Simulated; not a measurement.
A distorted cell of YN (rock salt):

```
CELL_PARAMETERS angstrom
      0.00000     4.89571     4.89571
      2.44786     0.00000     2.44786
      2.44786     2.44786     0.00000
ATOMIC_POSITIONS crystal
  N  0.98844 0.97689 0.97689
  N  0.50000 0.00000 0.00000
  Y  0.25000 0.50000 0.50000
  Y  0.75000 0.50000 0.50000
```

Level of theory: r2SCAN (plane waves to 500 eV, PAW, scalar-relativistic). k mesh 9×9×9 (Γ-centred), Fermi-Dirac smearing 0.05 eV. E stands for the smeared free energy. Compression counts positive. The PAW data are the program's earlier set. YN is run without spin polarisation. YN was relaxed with its symmetry unable to fall.

Problem. Predict the force on every atom, in eV/Å.

Solution. 
| atom | Fx | Fy | Fz |
|---|---|---|---|
| N1 | 0.359 | 0.712 | 0.712 |
| N2 | -0.133 | -0.481 | -0.481 |
| Y3 | -0.216 | -0.002 | -0.002 |
| Y4 | -0.009 | -0.229 | -0.229 |

Problem. What is the stress tensor (GPa)?

Solution. 
```
   0.75    -0.33    -0.33
  -0.33     1.01    -0.15
  -0.33    -0.15     1.01
```
The pressure, a third of the trace, is 0.92 GPa.

Problem. In it atom 1 sits (-0.113, -0.113, -0.113) Å away from its relaxed site. What is its energy relative to the relaxed cell?

Solution. 99 meV/cell.

(For displaced atoms, the force is minus the slope of the energy, and its curvature is a force constant, which sets phonon frequencies.)
